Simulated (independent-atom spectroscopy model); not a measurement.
Simulated: specular X-ray reflectivity by Parratt recursion with Névot-Croce roughness and Henke factors; no beam divergence or background; θ is the grazing angle of incidence, not 2θ. Photon energy 10000 eV (λ = 1.2398 Å).

Question: A film of AlAs lies on SrTiO₃ (density 5.12 g/cm³, roughness 0.76 nm). What thickness, density and surface roughness give this curve?

(θ (°), log₁₀ R): (0.100, -0.01), (0.150, -0.02), (0.200, -0.03), (0.250, -0.26), (0.300, -2.96), (0.350, -2.46), (0.400, -2.22), (0.450, -2.27), (0.500, -2.45), (0.550, -2.71), (0.600, -3.08), (0.650, -3.59), (0.700, -4.29), (0.750, -4.50), (0.800, -4.18), (0.850, -4.04), (0.900, -4.05), (0.950, -4.17), (1.000, -4.39), (1.050, -4.71), (1.100, -5.18), (1.150, -5.82), (1.200, -6.05), (1.250, -5.74), (1.300, -5.59), (1.350, -5.59), (1.400, -5.71), (1.450, -5.92), (1.500, -6.23), (1.550, -6.68), (1.600, -7.33), (1.650, -7.73), (1.700, -7.42), (1.750, -7.26), (1.800, -7.25), (1.850, -7.37), (1.900, -7.58), (1.950, -7.90), (2.000, -8.34), (2.050, -8.98)

Answer: The curve was made with thickness 7.67 nm, density 3.49 g/cm³ and roughness 0.77 nm. In a fit the fringe spacing fixes the thickness, the fringe contrast the density (the film is lighter than the substrate, whose critical angle can dominate), and the decay at high angle the roughness. Three successive clear minima on this grid, from 0.75° to 1.65°, give λ/(2Δsin θ) ≈ 7.9 nm without a refraction correction.
